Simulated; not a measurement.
MgSe (rock salt)

```
CELL_PARAMETERS angstrom
      0.00000     5.50839     5.50839
      2.75420     2.75420     5.50839
      2.75420     2.75420     0.00000
ATOMIC_POSITIONS crystal
  Se 0.00000 0.00000 0.00000
  Se 0.50000 0.00000 0.00000
  Mg 0.00000 0.50000 0.50000
  Mg 0.50000 0.50000 0.50000
```

The atoms are displaced by Q × the pattern below (from a DFPT mode at X = (0.5, 0.5, 0.0), largest move 1; Q in Å), at fixed cell. It is one choice among 2 degenerate patterns. (q is in reciprocal vectors of the primitive cell; the cell shown is doubled to hold the pattern.)

```csv
atom,x,y,z
Se1,0.000,0.372,0.000
Se2,0.000,-0.372,0.000
Mg3,0.000,1.000,0.000
Mg4,0.000,-1.000,0.000
```

The numbers are results of PBE (plane waves to 420 eV, PAW, scalar-relativistic), not measurements. k mesh 10×10×10 (Γ-centred), Fermi-Dirac smearing 0.05 eV. The energy includes the smearing's −TS. MgSe was relaxed with its symmetry unable to fall. ΔE is measured from the undisplaced structure.

| Q (Å) | ΔE (eV/cell) |
|---|---|
| -0.180 | 0.1698 |
| -0.120 | 0.0696 |
| -0.060 | 0.0165 |
| 0.000 | 0.0000 |
| 0.060 | 0.0165 |
| 0.120 | 0.0696 |
| 0.180 | 0.1698 |

**Question.** Which DFPT wavenumber at X = (0.5, 0.5, 0.0) belongs to this mode?
(A) 186 cm⁻¹
(B) 116 cm⁻¹
(C) 78 cm⁻¹

**Answer.** A, 186 cm⁻¹. The curvature of the scan gives 187 cm⁻¹

(For displaced atoms, the force is minus the slope of the energy, and its curvature is a force constant, which sets phonon frequencies.)
